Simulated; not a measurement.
BaF2 in space group P6_3/mmc (No. 194; Ba on 2c, F on 2a, F on 2d), the unnamed program at the PBEsol level (PAW). The conduction-band minimum lies at K, with 2 equivalent valleys. Second derivatives d²E/dk² of the lowest band at one valley (eV·Å²), along Cartesian directions:

```json
[
 {"direction": "[100]", "d²E/dk²": "12.20"},
 {"direction": "[010]", "d²E/dk²": "12.20"},
 {"direction": "[001]", "d²E/dk²": "13.93"},
 {"direction": "[110]", "d²E/dk²": "12.20"},
 {"direction": "[101]", "d²E/dk²": "13.06"},
 {"direction": "[011]", "d²E/dk²": "13.06"}
]
```

### Question
Find the principal effective masses, the density-of-states mass and the conductivity mass.

### Answer
Off-diagonal terms follow from H_xy = H[110] − (H_xx + H_yy)/2, and m*/mₑ = 7.620 eV·Å² over each eigenvalue: 0.55, 0.62, 0.62. One valley's DOS mass (m₁m₂m₃)^(1/3) = 0.60, conductivity mass 3/(Σ 1/mᵢ) = 0.60 mₑ.

### Question
What effective density of states Nc follows at 300 K for parabolic valleys?

### Answer
Nc = 2.509e19 × 2 × (0.60)^(3/2) ≈ 2.3e19 cm⁻³.

The workflow started from a Materials Project entry (that database holds measured and hypothetical structures alike); the Crystallography Open Database copy checked does not list it. It is not the phase usual at ambient conditions (space group No. 225). The PBEsol relaxation kept the symmetry of its start; its stability against distortions is not shown here. Spin–orbit coupling is left out wherever it is not named.

Potentials: the later of the program's two PAW sets.

Edges and masses are those of Kohn–Sham bands, whose gap is no quasiparticle gap.
